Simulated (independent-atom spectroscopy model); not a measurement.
**X-ray reflectivity of CeO₂ / V / CaF₂ / InP**

Simulated: specular X-ray reflectivity by Parratt recursion with Névot-Croce roughness and Henke factors; no beam divergence or background; θ is the grazing angle of incidence, not 2θ. Photon energy 10000 eV; layers from the top.

| layer | density (g/cm³) | thickness (nm) | roughness of its top (nm) |
| --- | --- | --- | --- |
| CeO₂ | 6.8 | 12.3 | 0.92 |
| V | 5.28 | 2.08 | 0.4 |
| CaF₂ | 2.96 | 2.32 | 0.29 |
| InP | 4.81 | substrate | 0.77 |

(θ (°), log₁₀ R): (0.100, -0.03), (0.150, -0.06), (0.200, -0.09), (0.250, -0.23), (0.300, -0.52), (0.350, -1.16), (0.400, -2.22), (0.450, -1.79), (0.500, -1.90), (0.550, -2.54), (0.600, -3.44), (0.650, -2.81), (0.700, -2.84), (0.750, -3.36), (0.800, -4.36), (0.850, -3.69), (0.900, -3.62), (0.950, -4.05), (1.000, -5.94), (1.050, -4.52), (1.100, -4.21), (1.150, -4.36), (1.200, -4.91), (1.250, -5.41), (1.300, -4.92), (1.350, -4.77), (1.400, -4.89), (1.450, -5.17), (1.500, -5.35), (1.550, -5.26), (1.600, -5.19), (1.650, -5.26), (1.700, -5.40), (1.750, -5.52), (1.800, -5.55), (1.850, -5.59), (1.900, -5.67), (1.950, -5.79), (2.000, -5.91), (2.050, -6.00), (2.100, -6.09), (2.150, -6.21), (2.200, -6.34), (2.250, -6.46), (2.300, -6.57), (2.350, -6.67), (2.400, -6.77), (2.450, -6.86), (2.500, -6.94), (2.550, -6.99)

The reflectivity stays below one half from 0.3° on. Away from its ends the grid shows 6 minima deeper than 0.02 in log₁₀ R, and log₁₀ R is -7.0 at 2.55°.
